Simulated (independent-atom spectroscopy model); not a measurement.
X-ray reflectivity of ZnO / Si

Simulated: specular X-ray reflectivity by Parratt recursion with Névot-Croce roughness and Henke factors; no beam divergence or background; θ is the grazing angle of incidence, not 2θ. Photon energy 17479.3 eV; layers from the top.

| layer | density (g/cm³) | thickness (nm) | roughness of its top (nm) |
| --- | --- | --- | --- |
| ZnO | 4.91 | 5.11 | 0.48 |
| Si | 2.33 | substrate | 0.68 |

```csv
θ (°),log₁₀ R
0.1,-0.05
0.15,-0.79
0.2,-1.24
0.25,-1.70
0.3,-2.21
0.35,-2.81
0.4,-3.47
0.45,-3.70
0.5,-3.61
0.55,-3.61
0.6,-3.75
0.65,-3.98
0.7,-4.31
0.75,-4.70
0.8,-5.02
0.85,-5.12
0.9,-5.15
0.95,-5.23
1,-5.38
1.05,-5.60
1.1,-5.86
1.15,-6.13
1.2,-6.35
1.25,-6.50
1.3,-6.63
1.35,-6.78
1.4,-6.97
1.45,-7.19
1.5,-7.42
1.55,-7.64
1.6,-7.85
1.65,-8.05
1.7,-8.25
1.75,-8.45
1.8,-8.67
1.85,-8.90
```

The reflectivity stays below one half from 0.15° on. Away from its ends the grid shows 1 minimum deeper than 0.02 in log₁₀ R, and log₁₀ R is -8.9 at 1.85°.
